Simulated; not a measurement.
A relaxation computed with an electronic-structure code, from input to last step.

```yaml
crystal:
  lattice:
    - [3.9882422162, 0.0, 0.0]
    - [-1.9941211081, 3.4539190756, 0.0]
    - [0.0, 0.0, 6.7712539878]
  atoms:
    - { symbol: Ba, position: [0.0, 0.0, 0.0] }
    - { symbol: B, position: [0.3333333333, 0.6666666667, 0.62] }
    - { symbol: B, position: [0.6666666667, 0.3333333333, 0.38] }
    - { symbol: Ir, position: [0.3333333333, 0.6666666667, 0.26] }
    - { symbol: Ir, position: [0.6666666667, 0.3333333333, 0.74] }
basis:
  ecutwfc: 420
kpoints:
  mp_grid: { grid: [6, 6, 4] }
hamiltonian:
  xc: pbe
scf:
  occupations: { method: gaussian, width: 0.1 }
  lower_state_search: "off"
output:
  forces: true
  stress: true
  eigenvalues: true
relax:
  adjacent_minimum: "off"
  f_tol: 0.04
  max_steps: 70
  cell: { stress_tol: 0.4 }
```

```bash
dft run input.yaml --threads 1 --pin off --max-ram 2560MiB --backend cpu --events-out ev --progress --plain --runs-dir out
```

Level of theory: DFT PBE, scalar-relativistic, plane waves, PAW.

Of 8 frames 8 are shown, positions in Å and forces in eV/Å; the SCF threshold varies from step to step. Steps run on the plane waves of an earlier cell, with a Pulay correction in the pressure. The basis is chosen afresh for the last frame, the zero of the energies, and at times for earlier ones too; energy and pressure step there, also at an unchanged geometry.

```xyz
5
Lattice="3.9882 0.0000 0.0000 -1.9941 3.4539 0.0000 0.0000 0.0000 6.7713" Properties=species:S:1:pos:R:3:forces:R:3 pbc="T T T" step=1 free_energy_over_end_meV_per_atom=1050.80 pressure_GPa=-14.40
Ba    0.0000    0.0000    0.0000    0.0000    0.0000    0.0000
B     0.0000    2.3026    4.1982    0.0000    0.0000    0.3277
B     1.9941    1.1513    2.5731    0.0000    0.0000   -0.3277
Ir    0.0000    2.3026    1.7605    0.0000    0.0000    5.0157
Ir    1.9941    1.1513    5.0107    0.0000    0.0000   -5.0157
5
Lattice="3.9203 0.0000 0.0000 -1.9601 3.3951 0.0000 0.0000 0.0000 6.6933" Properties=species:S:1:pos:R:3:forces:R:3 pbc="T T T" step=2 free_energy_over_end_meV_per_atom=632.31 pressure_GPa=-9.39
Ba    0.0000    0.0000    0.0000    0.0000    0.0000    0.0000
B     0.0000    2.2634    4.1719    0.0000    0.0000    0.2726
B     1.9601    1.1317    2.5214    0.0000    0.0000   -0.2726
Ir    0.0000    2.2634    1.9330    0.0000    0.0000    3.8872
Ir    1.9601    1.1317    4.7603    0.0000    0.0000   -3.8872
5
Lattice="3.8475 0.0000 0.0000 -1.9238 3.3321 0.0000 0.0000 0.0000 6.7487" Properties=species:S:1:pos:R:3:forces:R:3 pbc="T T T" step=3 free_energy_over_end_meV_per_atom=346.46 pressure_GPa=-2.34
Ba    0.0000    0.0000    0.0000    0.0000    0.0000    0.0000
B     0.0000    2.2214    4.2172    0.0000    0.0000    1.0921
B     1.9238    1.1107    2.5315    0.0000    0.0000   -1.0921
Ir    0.0000    2.2214    2.1432    0.0000    0.0000    2.1411
Ir    1.9238    1.1107    4.6055    0.0000    0.0000   -2.1411
5
Lattice="3.7930 0.0000 0.0000 -1.8965 3.2848 0.0000 0.0000 0.0000 6.9868" Properties=species:S:1:pos:R:3:forces:R:3 pbc="T T T" step=4 free_energy_over_end_meV_per_atom=134.23 pressure_GPa=-0.90
Ba    0.0000    0.0000    0.0000    0.0000    0.0000    0.0000
B     0.0000    2.1899    4.4582    0.0000    0.0000    1.4530
B     1.8965    1.0949    2.5286    0.0000    0.0000   -1.4530
Ir    0.0000    2.1899    2.4200    0.0000    0.0000    0.6661
Ir    1.8965    1.0949    4.5668    0.0000    0.0000   -0.6661
5
Lattice="3.7074 0.0000 0.0000 -1.8537 3.2107 0.0000 0.0000 0.0000 7.1737" Properties=species:S:1:pos:R:3:forces:R:3 pbc="T T T" step=5 free_energy_over_end_meV_per_atom=19.74 pressure_GPa=-1.17
Ba    0.0000    0.0000    0.0000    0.0000    0.0000    0.0000
B     0.0000    2.1405    4.7872    0.0000    0.0000    0.0366
B     1.8537    1.0702    2.3865    0.0000    0.0000   -0.0366
Ir    0.0000    2.1405    2.6506    0.0000    0.0000   -0.6393
Ir    1.8537    1.0702    4.5231    0.0000    0.0000    0.6393
5
Lattice="3.6270 0.0000 0.0000 -1.8135 3.1411 0.0000 0.0000 0.0000 7.3145" Properties=species:S:1:pos:R:3:forces:R:3 pbc="T T T" step=6 free_energy_over_end_meV_per_atom=1.99 pressure_GPa=1.83
Ba    0.0000    0.0000    0.0000    0.0000    0.0000    0.0000
B     0.0000    2.0941    4.8681    0.0000    0.0000    0.1919
B     1.8135    1.0470    2.4463    0.0000    0.0000   -0.1919
Ir    0.0000    2.0941    2.6677    0.0000    0.0000    0.0072
Ir    1.8135    1.0470    4.6468    0.0000    0.0000   -0.0072
5
Lattice="3.6250 0.0000 0.0000 -1.8125 3.1393 0.0000 0.0000 0.0000 7.4153" Properties=species:S:1:pos:R:3:forces:R:3 pbc="T T T" step=7 free_energy_over_end_meV_per_atom=-0.26 pressure_GPa=-0.16
Ba    0.0000    0.0000    0.0000    0.0000    0.0000    0.0000
B     0.0000    2.0929    4.9471    0.0000    0.0000    0.0250
B     1.8125    1.0464    2.4681    0.0000    0.0000   -0.0250
Ir    0.0000    2.0929    2.7157    0.0000    0.0000   -0.0397
Ir    1.8125    1.0464    4.6996    0.0000    0.0000    0.0397
5
Lattice="3.6250 0.0000 0.0000 -1.8125 3.1393 0.0000 0.0000 0.0000 7.4153" Properties=species:S:1:pos:R:3:forces:R:3 pbc="T T T" step=8 free_energy_over_end_meV_per_atom=0.00 pressure_GPa=-0.12
Ba    0.0000    0.0000    0.0000    0.0000    0.0000    0.0000
B     0.0000    2.0929    4.9471    0.0000    0.0000    0.0245
B     1.8125    1.0464    2.4681    0.0000    0.0000   -0.0245
Ir    0.0000    2.0929    2.7157    0.0000    0.0000   -0.0392
Ir    1.8125    1.0464    4.6996    0.0000    0.0000    0.0392
```

The start puts this composition into another compound's structure type, which needn't suit it. At the end the space group is P-3m1 (tolerance 0.05 Å).

Time: 39 s on 1 thread of Arm Neoverse V2 (shared host), peak memory 0.39 GiB.

The k mesh is coarse. Spin–orbit coupling is left out, which can shift energies with elements as heavy as these.